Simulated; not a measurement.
## Is this La₂Zr₃O stable against decomposition?

Method: DFT PBE, scalar-relativistic, plane waves, PAW. All cells share a 420 eV cutoff and Γ-centred k meshes spaced at most about 0.3 Å⁻¹ (about 0.25 or finer for metals, 2π included). No spin polarisation.

Energies over the elements count from the elements' standard structures at the same level (O₂ as a molecule), with no fitted energy shifts.

These are static total energies at zero pressure.

The competitors are the elements and 9 reference phases of this chemical system (from databases or known types, among them La2O3, La2Zr2O7, LaO, LaO2, Zr3O, Zr4O, ZrO, ZrO2), relaxed at the same level; other known phases may be missing.

The candidate was reached from: YCo3B2 type (P6/mmm).

```cif
data_structure
_symmetry_space_group_name_H-M 'P 1'
_symmetry_Int_Tables_number 1
_cell_length_a 5.4465
_cell_length_b 5.4465
_cell_length_c 6.2691
_cell_angle_alpha 90.000
_cell_angle_beta 90.000
_cell_angle_gamma 120.000
_cell_volume 161.05
loop_
_atom_site_label
_atom_site_type_symbol
_atom_site_fract_x
_atom_site_fract_y
_atom_site_fract_z
_atom_site_occupancy
La1 La 0.33333 0.66667 0.00000 1
La2 La 0.66667 0.33333 0.00000 1
Zr1 Zr 0.50000 0.00000 0.50000 1
Zr2 Zr 0.50000 0.50000 0.50000 1
Zr3 Zr 0.00000 0.50000 0.50000 1
O1 O 0.00000 0.00000 0.00000 1
```

Q: Into what would it decompose?

A: Its formation energy is 0.673 eV/atom. The lowest competing mixture at this composition is this:

| phase | space group | source | share of atoms | ΔE_f (eV/atom) |
| --- | --- | --- | --- | --- |
| La | - | element | 0.2222 | 0.000 |
| Zr | - | element | 0.5000 | -0.0009 |
| La2O3 | Ia-3 (No. 206) | COD | 0.2778 | -3.419 |

The lowest database cell of Zr (-0.0009) lies slightly below the reference, hence the non-zero entry.

The mixture lies at -0.950 eV/atom, and the candidate lies 1.62 eV/atom above it. The candidate matches no cell in the subsets of the Crystallography Open Database and the Materials Project at hand. The margin is far too high for a likely synthesis.
